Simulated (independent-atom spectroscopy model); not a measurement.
# Sm₂C₃: X-ray fluorescence

Material: Sm₂C₃, density 7.38 g/cm³ (from a DFT-relaxed cell). Simulated primary fluorescence of a thick homogeneous sample (Sherman equation, xraylib cascade cross sections); no secondary enhancement or detector response. Only a fixed set of main lines is modelled (Kα, Kβ; from Sc Lℓ, Lη, Lα, Lβ1-4,6,15, Lγ1-3; from Gd Mα and Mβ, which are rough), and Siegbahn partners within 80 eV are merged at their weighted mean. Lines under 1 keV or 0.3 % are left out.

Input settings:

```yaml
task: "xrf"
elements: ["Sm", "C"]
counts: [2, 3]
density: 7.38   # g/cm^3
photon_energy: 22.163   # keV
incidence_angle: 45   # deg
take_off_angle: 45   # deg
```

Conditions: 22.163 keV photons, incidence 45°, take-off 45° from the surface.

```csv
energy (keV),assignment,relative intensity,depth (μm)
4.993,Sm Lℓ,3.1,2.9
5.589,Sm Lη,1.6,3.8
5.633,"Sm Lα1,2",100.0,3.8
6.196,Sm Lβ4,16.3,4.7
6.206,Sm Lβ1,76.5,4.8
6.317,Sm Lβ3,24.8,4.9
6.370,Sm Lβ6,1.2,5.0
6.587,"Sm Lβ2,15",23.5,5.4
7.183,Sm Lγ1,7.5,2.7
7.482,"Sm Lγ2,3",4.5,2.2
```

The depth is the 1/e sampling depth of each line in this geometry.

No peak is listed for C: its lines are not excited, lie outside the range or fall under the cut.
